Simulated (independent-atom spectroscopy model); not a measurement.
**Ion backscattering of Ta₂Fe₄O₉**

Material: Ta₂Fe₄O₉, density 6.898 g/cm³ (from a DFT-relaxed cell). Calculated for a thin film: kinematic factor at the mean atomic weight, Rutherford cross section in the laboratory frame with L'Ecuyer screening, area = atoms × cross section. Energy loss, isotope splitting and nuclear resonances are left out, resolution is ideal, and atoms about as light as the ion give no peak.

Input settings:

```yaml
task: "rbs"
elements: ["Ta", "Fe", "O"]
counts: [2, 4, 9]
density: 6.898   # g/cm^3
ion: "He"
ion_energy: 2.3   # MeV
scattering_angle: 150   # deg
```

Conditions: 2.3 MeV ⁴He ions, scattering angle 150°.

| energy (keV) | assignment | relative intensity | kinematic factor | cross section (b/sr) |
| --- | --- | --- | --- | --- |
| 885 | O | 4.9 | 0.3848 | 0.0643 |
| 1759 | Fe | 25.4 | 0.7649 | 0.752 |
| 2118 | Ta | 100.0 | 0.9207 | 5.91 |

Task: How do the shares of the listed intensity compare with the atomic fractions?

Result: Ta: 76.7 % of the intensity, 13.3 % of the atoms; Fe: 19.5 % of the intensity, 26.7 % of the atoms; O: 3.8 % of the intensity, 60.0 % of the atoms. The Rutherford cross section grows roughly as Z².
